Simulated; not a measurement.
A distorted cell of TiPbO$_{3}$ (tetragonal-perovskite type, space group P4mm):

```yaml
crystal:
  lattice:
    - [3.70595, 0.00000, 0.00000]
    - [0.00000, 3.70595, 0.00000]
    - [0.00000, 0.00000, 4.61925]
  atoms:
    - { symbol: Ti, position: [0.50000, 0.50000, 0.48392] }
    - { symbol: Pb, position: [0.00000, 0.00000, 0.01389] }
    - { symbol: O, position: [0.50000, 0.50000, 0.86615] }
    - { symbol: O, position: [0.50000, 0.00000, 0.37102] }
    - { symbol: O, position: [0.00000, 0.50000, 0.37102] }
```

All values below come from PBE (plane waves to 420 eV, PAW, scalar-relativistic). k mesh 9×9×7 (Γ-centred), Fermi-Dirac smearing 0.05 eV. E stands for the smeared free energy. Compression counts positive. Some relaxations began with atoms very close together and may have settled on another branch. Spin-orbit coupling is left out, though Pb is heavy. The PAW data are the program's earlier set. TiPbO3 is run without spin polarisation. TiPbO3 was relaxed with its symmetry unable to fall.

### Question
Give the stress tensor in GPa and the pressure.

### Answer
```
   14.0      0.0      0.0
    0.0     14.0      0.0
    0.0      0.0      7.1
```
The pressure, a third of the trace, is 11.7 GPa.

### Question
It is the relaxed cell scaled evenly to V/V₀ = 0.900, atoms relaxed where free. What is its energy relative to the relaxed cell?

### Answer
45.6 meV/atom.

(Under strain, the slope of the energy per volume gives the stress and its curvature an elastic modulus.)
